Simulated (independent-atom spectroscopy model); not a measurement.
X-ray reflectivity of Ag / Rh / MgO / InP

Model calculation of the specular X-ray reflectivity by Parratt recursion with Névot-Croce roughness and Henke factors; no beam divergence or background; θ is the grazing angle of incidence, not 2θ. Photon energy 8047.8 eV; layers from the top.

```tsv
layer	density (g/cm³)	thickness (nm)	roughness of its top (nm)
Ag	9.18	5.8	0.36
Rh	11.54	8.57	0.77
MgO	3.26	49.5	0.52
InP	4.81	substrate	0.74
```

```
θ (°)  log₁₀ R
 0.07    -0.01
 0.09    -0.02
 0.11    -0.02
 0.13    -0.03
 0.15    -0.03
 0.17    -0.03
 0.19    -0.04
 0.21    -0.05
 0.23    -0.05
 0.25    -0.06
 0.27    -0.07
 0.29    -0.07
 0.31    -0.08
 0.33    -0.10
 0.35    -0.11
 0.37    -0.13
 0.39    -0.17
 0.41    -0.20
 0.43    -0.26
 0.45    -0.37
 0.47    -0.50
 0.49    -0.76
 0.51    -1.22
 0.53    -1.96
 0.55    -2.97
 0.57    -1.75
 0.59    -1.53
 0.61    -1.44
 0.63    -1.37
 0.65    -1.46
 0.67    -1.66
 0.69    -1.81
 0.71    -2.08
 0.73    -2.67
 0.75    -2.77
 0.77    -2.59
 0.79    -2.36
 0.81    -2.07
 0.83    -1.97
 0.85    -1.97
```

The reflectivity stays below one half from 0.45° on. Away from its ends the grid shows 2 minima deeper than 0.02 in log₁₀ R, and log₁₀ R is -2.0 at 0.85°. Above the critical angle this step would barely resolve the fastest fringes.
